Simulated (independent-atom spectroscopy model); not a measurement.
Calculated: angle-resolved photoelectron peak ratio of a uniform film on a substrate, with effective attenuation lengths from TPP-2M inelastic mean free paths (nominal band gaps) corrected for elastic scattering by the single-scattering albedo, Dirac-Hartree-Slater cross sections, magic-angle geometry in the dipole approximation. Angles are from the surface normal. Film TiO₂ (4.01 g/cm³) on Al₂O₃ (3.95 g/cm³), photon energy 5414.7 eV, peaks Ti 1s (film) and Al 1s (substrate).

Attenuation lengths: 0.943 nm for the film peak in the film, 5.93 nm for the substrate peak in the film and 6.94 nm in the substrate.

Question: The model is R = R∞·[1 − exp(−d/(L_f cos θ))]/exp(−d/(L_s cos θ)), with L_f and L_s the lengths of the film and substrate peaks in the film, and R∞ = 0.5474 the ratio of the two bulk signals. How thick is the film?

```tsv
emission angle (°)	film/substrate ratio
0	2.18
10	2.23
20	2.38
30	2.70
40	3.33
45	3.86
50	4.70
55	6.09
```

Answer: d = 8.2 nm. At normal emission 1 − exp(−d/L_f) = 1.00 and exp(−d/L_s) = 0.251, which gives R ≈ 2.18.
